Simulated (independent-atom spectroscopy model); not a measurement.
Model calculation of the specular X-ray reflectivity by Parratt recursion with Névot-Croce roughness and Henke factors; no beam divergence or background; θ is the grazing angle of incidence, not 2θ. Photon energy 8047.8 eV (λ = 1.5406 Å).

Task: A film of Al₂O₃ lies on Si (density 2.33 g/cm³, roughness 0.97 nm). What thickness, density and surface roughness give this curve?

(θ (°), log₁₀ R): (0.100, 0.00), (0.150, -0.01), (0.200, -0.01), (0.250, -0.11), (0.300, -0.38), (0.350, -0.98), (0.400, -1.90), (0.450, -1.99), (0.500, -1.87), (0.550, -2.01), (0.600, -2.36), (0.650, -2.83), (0.700, -2.96), (0.750, -2.83), (0.800, -2.84), (0.850, -2.99), (0.900, -3.28), (0.950, -3.53), (1.000, -3.56), (1.050, -3.51), (1.100, -3.54), (1.150, -3.67), (1.200, -3.86), (1.250, -4.02), (1.300, -4.05), (1.350, -4.05), (1.400, -4.09), (1.450, -4.20), (1.500, -4.33), (1.550, -4.43), (1.600, -4.48), (1.650, -4.51), (1.700, -4.57), (1.750, -4.65), (1.800, -4.74), (1.850, -4.82), (1.900, -4.88), (1.950, -4.93), (2.000, -4.98), (2.050, -5.05), (2.100, -5.13), (2.150, -5.19), (2.200, -5.25), (2.250, -5.31), (2.300, -5.37), (2.350, -5.43), (2.400, -5.49), (2.450, -5.56), (2.500, -5.62), (2.550, -5.68)

Result: The curve was made with thickness 14.4 nm, density 3.83 g/cm³ and roughness 0.34 nm. In a fit the fringe spacing fixes the thickness, the fringe contrast, and the critical angle where the film's is the higher one, the density, and the decay at high angle the roughness. Three successive clear minima on this grid, from 0.45° to 1°, give λ/(2Δsin θ) ≈ 16 nm without a refraction correction.
